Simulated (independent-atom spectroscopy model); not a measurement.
X-ray reflectivity of CdTe / ZnSe / MgO

Model calculation of the specular X-ray reflectivity by Parratt recursion with Névot-Croce roughness and Henke factors; no beam divergence or background; θ is the grazing angle of incidence, not 2θ. Photon energy 8047.8 eV; layers from the top.

```csv
layer,density (g/cm³),thickness (nm),roughness of its top (nm)
CdTe,5.12,9.51,0.6
ZnSe,4.57,6.41,0.57
MgO,3.58,substrate,0.25
```

(θ (°), log₁₀ R): (0.100, -0.04), (0.150, -0.06), (0.200, -0.09), (0.250, -0.15), (0.300, -0.53), (0.350, -0.96), (0.400, -1.36), (0.450, -1.65), (0.500, -1.91), (0.550, -2.22), (0.600, -2.55), (0.650, -2.70), (0.700, -2.70), (0.750, -2.74), (0.800, -2.89), (0.850, -3.12), (0.900, -3.35), (0.950, -3.49), (1.000, -3.58), (1.050, -3.71), (1.100, -3.87), (1.150, -3.97), (1.200, -3.97), (1.250, -3.97), (1.300, -4.08), (1.350, -4.30), (1.400, -4.61), (1.450, -4.80), (1.500, -4.74), (1.550, -4.71), (1.600, -4.80), (1.650, -4.98), (1.700, -5.13), (1.750, -5.16), (1.800, -5.18), (1.850, -5.30), (1.900, -5.60), (1.950, -5.98), (2.000, -5.95), (2.050, -5.73)

The reflectivity stays below one half from 0.3° on. Away from its ends the grid shows 2 minima deeper than 0.02 in log₁₀ R, and log₁₀ R is -5.7 at 2.05°.
